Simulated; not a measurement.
**Two-dimensional NiSb2Te4, first-principles data**

NiSb$_{2}$Te$_{4}$:
```yaml
crystal:
  lattice:
    - [4.15953, 0.00000, 0.00000]
    - [-2.07977, 3.60226, 0.00000]
    - [0.00000, 0.00000, 47.00000]
  atoms:
    - { symbol: Te, position: [0.00000, 0.00000, 0.61049] }
    - { symbol: Sb, position: [0.66667, 0.33333, 0.42687] }
    - { symbol: Te, position: [0.66667, 0.33333, 0.52822] }
    - { symbol: Sb, position: [0.33333, 0.66667, 0.57313] }
    - { symbol: Te, position: [0.33333, 0.66667, 0.47178] }
    - { symbol: Ni, position: [0.00000, 0.00000, 0.50000] }
    - { symbol: Te, position: [0.00000, 0.00000, 0.38951] }
```
The run is spin-polarised; directions of the spins, atom by atom: 0 0 0 0 0 ↑ 0.
The layer is periodic in x and y and isolated along z.

Method: the unnamed program at the PBE level (PAW). Lattice and atoms are relaxed at this level; other levels are named.

**Structure**

- In-plane lattice: a = 4.160 Å
- Distance between the outermost nuclei: 10.39 Å

**Electronic structure**

- Electronic character: metallic
- Work function: 4.26 eV

**Magnetism**

Magnetic order: ferromagnetic
Net moment: 0.19 μB per atom

Space group P-3m1 (MnBi2Te4-type). The layer was typed in or built on a layer type; whether it exists free-standing was not checked. The PBE relaxation kept the symmetry of its start; whether a distortion lowers the energy is not shown. Spin order of the final state: ferromagnetic, the only order run, not a proven ground state. The cell computed holds one magnetic atom, so no antiferromagnetic order was within reach. No Hubbard U is applied. Spin–orbit coupling is left out wherever it is not named.

Potentials: the later of the program's two PAW sets.
